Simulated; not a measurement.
Cs3Se2O8:
```
CELL_PARAMETERS angstrom
      5.46958     3.19507     0.00000
     -5.46958     3.19507     0.00000
     -2.97178     0.00000     7.69370
ATOMIC_POSITIONS crystal
  Cs 0.00000 0.00000 0.00000
  Cs 0.19626 0.80374 0.61212
  Cs 0.80374 0.19626 0.38788
  Se 0.43649 0.56351 0.22899
  Se 0.56351 0.43649 0.77101
  O  0.30926 0.26728 0.30839
  O  0.69074 0.73272 0.69161
  O  0.26728 0.30926 0.69161
  O  0.73272 0.69074 0.30839
  O  0.39684 0.60316 0.00919
  O  0.60316 0.39684 0.99081
  O  0.29417 0.70583 0.25324
  O  0.70583 0.29417 0.74676
```
The run is spin-polarised; directions of the spins, atom by atom: 0 0 0 0 0 0 0 0 0 ↑ ↑ 0 0.

Relaxed with r²SCAN. Special points in fractions of this cell's reciprocal vectors: Γ (0.000, 0.000, 0.000); C (0.348, 0.348, 0.000); C2 (-0.348, 0.652, 0.000); Y2 (-0.500, 0.500, 0.000); M2 (-0.500, 0.500, 0.500); D (-0.301, 0.699, 0.500); D2 (0.301, 0.301, 0.500); A (0.000, 0.000, 0.500); L2 (0.000, 0.500, 0.500); V2 (0.000, 0.500, 0.000).

Task: List the band energies nearest the valence-band maximum at these points for r²SCAN in a plane-wave PAW code.

Result: In eV from the valence-band maximum; about four levels below and three above (degenerate sets whole), none deeper than 8.9 eV; points with the same levels are listed once.

```csv
k,below,above
Γ ↑,-0.31 -0.24 -0.17 -0.11,4.81 5.74 7.09
C ↑,-0.31 -0.28 -0.25 -0.12,5.85 6.10 7.61
Y2 ↑,-0.35 -0.26 -0.22 -0.21,5.82 6.15 7.56
M2 ↑,-0.26 -0.22 -0.20 -0.13,5.67 5.87 7.81
D ↑,-0.31 -0.26 -0.19 -0.18,5.81 6.02 7.70
A ↑,-0.23 -0.18 -0.14 -0.10,5.48 5.67 7.07
L2 ↑,-0.30 -0.29 -0.20 -0.17,5.82 5.95 7.48
V2 ↑,-0.32 -0.25 -0.22 -0.09,5.74 5.88 7.54
Γ ↓,-0.14 -0.13 -0.10 -0.06,1.34 4.88 5.84
C ↓,-0.25 -0.24 -0.16 -0.04,1.33 5.95 6.23
Y2 ↓,-0.28 -0.28 -0.24 -0.19 -0.11,1.32 5.92 6.27
M2 ↓,-0.24 -0.16 -0.15 -0.05,1.35 5.77 5.99
D ↓,-0.27 -0.27 -0.16 -0.13 -0.08,1.36 5.91 6.13
A ↓,-0.15 -0.15 -0.10 -0.04,1.38 5.56 5.76
L2 ↓,-0.23 -0.13 -0.10 -0.08,1.37 5.93 6.06
V2 ↓,-0.20 -0.19 -0.09 0.00,1.34 5.84 6.01
```

Space group C2/m. The workflow started from a Materials Project entry (that database holds measured and hypothetical structures alike); the Crystallography Open Database copy checked does not list it. The cell resembles that of the acid salt Cs3H(SeO4)2 with its hydrogen left out, so take it as a hypothetical, hydrogen-free model. It is one electron short of closed-shell selenate ions: the hole sits mainly on the two O atoms marked ↑ and gives the empty ↓ level near 1.3 eV, which says nothing about the gap of the real acid salt. The r²SCAN relaxation kept the symmetry of its start; its stability against distortions is not shown here. Spin order of the final state: ferromagnetic, the only order run, not a proven ground state. Other orbital occupations within this spin state were not tried. No Hubbard U is applied. Spin–orbit coupling is left out wherever it is not named.

Potentials: the later of the program's two PAW sets.
